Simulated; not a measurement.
LiCrO$_{2}$:
```
CELL_PARAMETERS angstrom
      4.87253     1.45169     0.00000
     -4.87253     1.45169     0.00000
     -0.79218     0.00000     4.78362
ATOMIC_POSITIONS crystal
  Li 0.75000 0.25000 0.75000
  Cr 0.00000 0.00000 0.50000
  O  0.38534 0.61466 0.62279
  O  0.61466 0.38534 0.37721
  Li 0.25000 0.75000 0.25000
  Cr 0.50000 0.50000 0.00000
  O  0.88534 0.11466 0.12279
  O  0.11466 0.88534 0.87721
```
The run is spin-polarised; directions of the spins, atom by atom: 0 ↑ 0 0 0 ↓ 0 0.

Relaxed with PBEsol.

Task: Map the valence electron density (e/Å³), cut off at 4 on the plane through (0.750, 0.250, 0.750) spanned by u = [1, 1, 0] and v = [-1, 1, 1] in lattice vectors, from PBEsol (plane waves, PAW).

Result: x is the fraction of u, y of v (the angle between them is 90°; rows are the nearest grid lines); atoms in the plane: Li at (0.00, 0.00), Cr at (0.00, 0.75), O at (0.50, 0.87), O at (0.50, 0.63), Li at (0.00, 0.50), Cr at (0.00, 0.25), O at (0.50, 0.37), O at (0.50, 0.13).
```
|@@#.         .#@@|
|                 |
|     ..:-:..     |
|   .:+@@@@@+:.   |
|.....:=#%#=:.....|
|@@@#:.     .:#@@@|
|@@@@=.     .=@@@@|
|@%=:...:::...:=%@|
|   .:+@@@@@+:.   |
|    .-*@@@*-.    |
|     ..:-:..     |
|@@-           -@@|
|@@-           -@@|
|     ..:-:..     |
|    .-*@@@*-.    |
|   .:+@@@@@+:.   |
|@%=:...:::...:=%@|
|@@@@=.     .=@@@@|
|@@@#:.     .:#@@@|
|.....:=#%#=:.....|
|   .:+@@@@@+:.   |
|     ..:-:..     |
|                 |
|@@#.         .#@@|
```
Scale: ten equal steps from 0.065 (start of ' ') to 4.00 (end of '@'), in the order ' .:-=+*#%@'; x runs from 0.000 to 1.00, y from 0.000 (bottom) to 1.00 (top).

The density is the valence pseudo-density with augmentation charge, so density and ELF within about 1 Å of a nucleus are not all-electron values.

Space group C2/m. The workflow started from a Materials Project entry (that database holds measured and hypothetical structures alike); the Crystallography Open Database files this formula in space group No. 166, but the cells were not matched. Its standing as an ambient phase is unchecked. The cell lies within 0.15 Å of space group R-3m, so the lower symmetry may be a remainder of the relaxation or due to the spin order. Symmetry was held in the PBEsol relaxation, as lowered by the spin order; whether a distortion lowers the energy is not shown. The final state is antiferromagnetic, chosen from 4 collinear starts compared on coarse meshes (ties went to the first, and starts can fall back to one state), not a proven ground state. No Hubbard U is applied.

Potentials: the later of the program's two PAW sets.
